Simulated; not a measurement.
Input and command of a calculation (plane waves; scalar-relativistic PAW potentials unless the input names others):

```yaml
crystal:
  lattice:
    - [4.059598, 2.347045, -0.007865]
    - [0.006631, 4.668169, 4.358742]
    - [4.03727, -2.322845, 4.352752]
  atoms:
    - { symbol: Ni, position: [0.0370992445, 0.2927566236, 0.9557857561] }
    - { symbol: Ni, position: [0.5373772521, 0.4549435289, 0.7961080084] }
    - { symbol: Ni, position: [0.9581143582, 0.7066424343, 0.0405889118] }
    - { symbol: Ir, position: [0.0422285948, 0.6184928138, 0.6309716846] }
    - { symbol: Ir, position: [0.0364608485, 0.9581781642, 0.2894773136] }
    - { symbol: Ir, position: [0.5413814828, 0.7885097865, 0.460116897] }
    - { symbol: Ir, position: [0.5390183837, 0.1259902049, 0.123051229] }
    - { symbol: Ir, position: [0.9568919451, 0.3757580708, 0.3732852692] }
    - { symbol: Ir, position: [0.9555932665, 0.0395717121, 0.713532647] }
    - { symbol: Ir, position: [0.4584054282, 0.5422155401, 0.2035377988] }
    - { symbol: Ir, position: [0.4570372858, 0.870064587, 0.8792462493] }
    - { symbol: Ir, position: [0.456298023, 0.2071451058, 0.5455000748] }
basis:
  ecutwfc: 420
kpoints:
  mp_grid: { grid: [8, 6, 6] }
hamiltonian:
  xc: pbe
scf:
  occupations: { method: gaussian, width: 0.1 }
  convergence: { dr2_threshold: 0.0001 }
  lower_state_search: light
output:
  forces: true
  eigenvalues: true
  stress: true
```

```bash
dft run input.yaml --threads 4 --pin off --max-ram 9216MiB --backend cpu --events-out ev --progress --plain --runs-dir out
```

Abridged log:
```
Warning: scf.convergence.dr2_threshold = 1e-4 eV is looser than this run's default, which is 1e-7 eV or tighter. The error in the forces grows as the threshold's square root, so leave the key out unless less accurate forces are enough
Warning: output.stress: scf.convergence.dr2_threshold = 1e-4 eV is looser than the 1.2e-9 eV advised for a printed stress (1e-10 eV for each atom of the cell: 12). ...
Pseudopotentials: kind: paw
Pseudopotential: Ni, paw, valence charge 18, recommended cutoff 420 eV (normal)
Pseudopotential: Ir, paw, valence charge 17, recommended cutoff 420 eV (normal)
Functional definition: PBE
Crystal: 12 atoms, lattice volume = 164.973 Å³
Basis set: ecut = 420 eV, 3237 PW (Γ), exchange–correlation on 64×90×90 points (8 copies of the dense FFT grid, shifted against one another)
Bands: 125, of which v1, the nominal top of the filled ones, is band 104 counted from 1 (103 counted from 0)
Symmetry: 1 space group operations
Space group: P1 (ITA 1), of the structure as read, at distance tolerance 5.5e-5 Å
k-points: 148 of 288 (time reversal used)
Initial density: superposition of atomic densities (neutral atoms: chi_scale 0, normalization atom), corrected by the library's trained network
Initial wavefunctions: pseudopotential atomic-orbital guess
Functional: x = pbe(κ = 0.804, μ = 0.21951497), c = pbe(β = 0.06672455)
SCF iter   1: F=—  HF=-124936.390616 eV  |F-HF|=—  |Δ(HF+E_count)|=         —  Δρ=1.55e-2  dr2=4.95e-1  ethr=1.77e-3  ⟨swp⟩=5.1  Hψ=57509  notcnv=0  defer=598
SCF iter   2: F=—  HF=-124936.381458 eV  |F-HF|=—  |Δ(HF+E_count)|=   9.16e-3  Δρ=7.47e-3  dr2=1.40e-1  ethr=2.39e-4  ⟨swp⟩=1.0  Hψ=21312  notcnv=0  defer=609
SCF iter   3: F=—  HF=-124936.378295 eV  |F-HF|=—  |Δ(HF+E_count)|=   3.16e-3  Δρ=1.17e-3  dr2=5.12e-3  ethr=6.77e-5  ⟨swp⟩=1.0  Hψ=16935  notcnv=0  defer=609
SCF iter   4: F=—  HF=-124936.378143 eV  |F-HF|=—  |Δ(HF+E_count)|=   1.52e-4  Δρ=4.13e-4  dr2=4.13e-4  ethr=2.47e-6  ⟨swp⟩=1.1  Hψ=16938  notcnv=0  defer=609
SCF iter   5: F=—  HF=-124936.378066 eV  |F-HF|=—  |Δ(HF+E_count)|=   7.69e-5  Δρ=2.17e-4  dr2=1.15e-4  ethr=2.00e-7  ⟨swp⟩=2.0  Hψ=30613  notcnv=0  defer=609
SCF iter   6: F=-124936.378058 eV  HF=-124936.378060 eV  |F-HF|=2.69e-6  |Δ(HF+E_count)|=   5.88e-6  Δρ=5.83e-5  dr2=3.69e-6  ethr=4.83e-8  ⟨swp⟩=7.4  Hψ=63360  notcnv=0
SCF 1 converged in 6 iterations: F = -124936.378058 eV  dr2 = 3.69e-6
SCF converged after 6 iterations
Free energy (F): -124936.378058 eV
Harris-Foulkes:  -124936.378060 eV  (|F-HF|=2.69e-6)
Internal energy: -124936.294435 eV  (E = F + TS)
E sigma→0 (E₀):  -124936.336246 eV
Entropy (-TS):   -0.083623 eV (-6.969 meV/atom)
Fermi energy:    23.374128 eV
--- Forces (eV/Å), atoms counted from 1 ---
  atom   1  Ni     0.01122965     0.02160444     0.00955785
  atom   2  Ni     0.02311560    -0.01532996     0.00389443
  atom   3  Ni     0.00770946    -0.02304682    -0.00622984
  atom   4  Ir    -0.00831794     0.01279673    -0.01731519
  atom   5  Ir     0.04160907     0.00331146     0.00967540
  atom   6  Ir    -0.01868690     0.01776272    -0.00556983
  atom   7  Ir     0.00419773     0.00964982     0.01820144
  atom   8  Ir     0.00378288    -0.01943477     0.00796236
  atom   9  Ir    -0.01847075     0.00199429    -0.00598706
  atom  10  Ir    -0.01546757     0.02107497    -0.01968070
  atom  11  Ir    -0.00856652    -0.02245223    -0.00654595
  atom  12  Ir    -0.02198109    -0.00785924     0.01198144
--- Stress (GPa, compression-positive) ---
       -0.055286       0.097034       0.013146
        0.097040      -0.016143      -0.005808
        0.013149      -0.005811      -0.065010
  P = ⅓ Tr σ = -0.0455 GPa (-0.455 kbar)
```

Apart from outputs and empty bands, the input differs from a reference run on usual settings in scf.convergence.dr2_threshold: not typed → 0.0001; scf.lower_state_search: not typed → "light". The reference, at the same geometry (not necessarily relaxed), gave pressure -0.04 GPa, largest force 0.043 eV/Å, no gap on the mesh. This run converged in 6 SCF iterations (reference: 8) with an energy at zero smearing within 0.01 meV/atom of the reference's, pressure -0.05 GPa, largest force 0.043 eV/Å, no gap on the mesh.


Time: 47 s on 4 threads of Intel(R) Xeon(R) Platinum 8488C (Sapphire Rapids), on a shared host, peak memory 2.3 GiB.